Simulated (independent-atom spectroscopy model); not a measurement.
## Ion backscattering of Sr₂CaTlCu₂O₇

Material: Sr₂CaTlCu₂O₇, density 6.223 g/cm³ (from a DFT-relaxed cell). Simulated ion backscattering from a thin film (Rutherford cross sections with L'Ecuyer screening, mean atomic weights, no energy loss or resonances); ideal resolution, and atoms about as light as the ion give no peak.

Conditions: 2 MeV ⁴He ions, scattering angle 160°.

| energy (keV) | assignment | relative intensity | kinematic factor | cross section (b/sr) |
| --- | --- | --- | --- | --- |
| 742 | O | 6.2 | 0.3708 | 0.0780 |
| 1356 | Ca | 6.1 | 0.6779 | 0.539 |
| 1566 | Cu | 25.8 | 0.7830 | 1.14 |
| 1675 | Sr | 44.4 | 0.8375 | 1.97 |
| 1854 | Tl | 100.0 | 0.9268 | 8.87 |

Task: How do the shares of the listed intensity compare with the atomic fractions?

Result: Tl: 54.8 % of the intensity, 7.7 % of the atoms; Sr: 24.3 % of the intensity, 15.4 % of the atoms; Cu: 14.1 % of the intensity, 15.4 % of the atoms; O: 3.4 % of the intensity, 53.8 % of the atoms; Ca: 3.3 % of the intensity, 7.7 % of the atoms. The Rutherford cross section grows roughly as Z².
